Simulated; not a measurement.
CmPd3 in the AuCu3-type structure

Method: PBE, scalar-relativistic; collinear spin; PAW, 420 eV, 8×8×8 k-mesh, Gaussian smearing of 0.05 eV. The datasets are the program's generated set soft_2.

```xyz
4
Lattice="4.1666 0.0000 0.0000 0.0000 4.1666 0.0000 0.0000 0.0000 4.1666" Properties=species:S:1:pos:R:3 pbc="T T T"
Cm    0.0000    0.0000    0.0000
Pd    0.0000    2.0833    2.0833
Pd    2.0833    2.0833    0.0000
Pd    2.0833    0.0000    2.0833
```

The compound is reported in the structure type of the start.

The geometry is fixed. Moments are started on Cm in several ways. q is the propagation vector of an order in a doubled cell, in units of this cell's reciprocal vectors; doubled cells take an equivalent mesh or are counted from a ferromagnetic run in the same cell, unless said otherwise. Energies count from the first row, the state in which the cell was relaxed.

The starts:
- ferromagnetic
- no spin polarisation
- antiparallel, q = (0, 0, 1/2)
- antiparallel, q = (0, 1/2, 1/2)
- antiparallel, q = (1/2, 1/2, 1/2)

Problem. Which start ends lowest?

Solution. Lowest: antiparallel, q = (0, 1/2, 1/2), though «antiparallel, q = (0, 0, 1/2)» lies within 1.0 meV/atom, too near to part.

```
                            start  largest typed moment (μB)  ΔE (meV/atom)  gap on the mesh (eV)  P (GPa)  final spin moments (μB)
                    ferromagnetic                       7.33            0.0                 metal      0.0                  Cm 6.65
             no spin polarisation                       0.00         1342.3                 metal     -5.3                     none
    antiparallel, q = (0, 0, 1/2)                       7.00           -1.6                 metal      0.0           Cm 6.66, -6.66
  antiparallel, q = (0, 1/2, 1/2)                       7.00           -2.6                 metal      0.0           Cm 6.66, -6.66
antiparallel, q = (1/2, 1/2, 1/2)                       7.00           -1.0                 metal      0.1           Cm 6.67, -6.67
```

The row without spin polarisation prices the pairing of the open shell's electrons, not a magnetic ordering energy.

Only orders that fit these small cells were tried, so the real crystal's order may be another.

Without a U the 5f levels of Cm lie too near the Fermi level, so their share of the states there, and what hangs on it, is overstated. Spin–orbit coupling is left out. Site moments are of spin, integrated over atomic spheres.

The open shells may stand above their lowest state.

Cost: 7 of the runs behind this (inputs of 4 to 8 atoms) needed 2.6 s to 3.8 min of wall time each (median 21 s), on 2 threads (processor not recorded). The program was a development build.
